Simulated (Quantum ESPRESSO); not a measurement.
```
CELL_PARAMETERS angstrom
      5.62821     0.00000     0.00000
     -2.81410     4.87417     0.00000
      0.00000     0.00000     4.68196
ATOMIC_POSITIONS crystal
  K  0.33333 0.66667 0.69718
  K  0.66667 0.33333 0.30282
  Ti 0.00000 0.00000 0.00000
  F  0.31967 0.15984 0.77422
  F  0.68033 0.84016 0.22578
  F  0.84016 0.15984 0.77422
  F  0.15984 0.84016 0.22578
  F  0.84016 0.68033 0.77422
  F  0.15984 0.31967 0.22578
```
The cell was made here from a computed Materials Project entry: strained by +2 % along the unique axis and by -1 % across it, atoms relaxed (PBE without dispersion, pw.x of a modified build of Quantum ESPRESSO, symmetry kept). The parent is K2TiF6 in P-3m1; whether this form has been observed was not checked. Stability against distortions was not tested. The run has no spin polarisation.

A lattice sum over point charges, one formal value an element (K +1, Ti +4, F -1), with no Sternheimer factor, costs far less than a self-consistent run. Taken along the main axis of each site's self-consistent tensor, it gives:

| site | V along that axis, point charges (a.u.) |
|---|---|
| Ti (atom 3) | 0.001 |
| F (atoms 4, 5, 6, 7, 8, 9) | 0.151 |

Q: How do the values of the PAW reconstruction of the field gradient on a scalar-relativistic PBE ground state (Quantum ESPRESSO, JTH datasets) compare?

A: 
```
site  Vzz, PAW (a.u.)  PAW over point charges
----  ---------------  ----------------------
Ti              0.102                       –
F               0.443                     2.9
```
  Cores are frozen. Against all-electron runs on small test molecules, this scheme's |Vzz| missed by −6 to +4 % (−29 % in KF) on F. Ti had no test against all-electron runs.
